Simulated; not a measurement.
K2RbLaV2O8:
```cif
data_K2LaO8RbV2
_chemical_formula_sum 'K2 Rb1 La1 V2 O8'
_space_group_name_H-M_alt 'P-3m1'
_space_group_IT_number 164
_space_group_name_Hall '-P 3 2"'
_cell_length_a 6.09238
_cell_length_b 6.09238
_cell_length_c 7.77098
_cell_angle_alpha 90.000
_cell_angle_beta 90.000
_cell_angle_gamma 120.000
loop_
_atom_site_label
_atom_site_type_symbol
_atom_site_symmetry_multiplicity
_atom_site_Wyckoff_symbol
_atom_site_fract_x
_atom_site_fract_y
_atom_site_fract_z
_atom_site_occupancy
K1 K 2 d 0.66667 0.33333 0.30707 1
Rb1 Rb 1 a 0.00000 0.00000 0.00000 1
La1 La 1 b 0.00000 0.00000 0.50000 1
V1 V 2 d 0.33333 0.66667 0.23484 1
O1 O 2 d 0.33333 0.66667 0.02260 1
O2 O 6 i 0.17957 0.35915 0.31379 1
```

Relaxed at zero pressure with plane-wave PAW r²SCAN.

Q: The volume is raised by 9 % and shape and atoms relax at that volume. What pressure results, and how do the axes share the change?

A: -2.9 GPa; a 1.7 %, b 1.7 %, c 5.4 %; the energy rises by 16 meV/atom.

Q: The gap sampled on the k-mesh is 3.91 eV before. And after?

A: 3.89 eV.

Q: Give the new structure.

A: 
Space group P-3m1 (No. 164); a = 6.1968 Å, b = 6.1968 Å, c = 8.1872 Å, α = 90.00°, β = 90.00°, γ = 120.00°

| atom | site | symmetry | x | y | z |
|---|---|---|---|---|---|
| K | 2d | 3m. | 0.6667 | 0.3333 | 0.2770 |
| Rb | 1a | -3m. | 0.0000 | 0.0000 | 0.0000 |
| La | 1b | -3m. | 0.0000 | 0.0000 | 0.5000 |
| V | 2d | 3m. | 0.3333 | 0.6667 | 0.2507 |
| O | 2d | 3m. | 0.3333 | 0.6667 | 0.0482 |
| O | 6i | .m. | 0.1803 | 0.3607 | 0.3218 |

The phase is kept; no other phase was compared at this pressure.

The first step of the workflow began from a Materials Project structure, measured or hypothetical; the Crystallography Open Database copy checked does not list it. Whether it is the stable phase at ambient conditions was not checked. Symmetry was held in the r²SCAN relaxation; its stability against distortions is not shown here. No spin polarisation was allowed. No Hubbard U is applied. Spin–orbit coupling is left out wherever it is not named.

Potentials: the later of the program's two PAW sets.
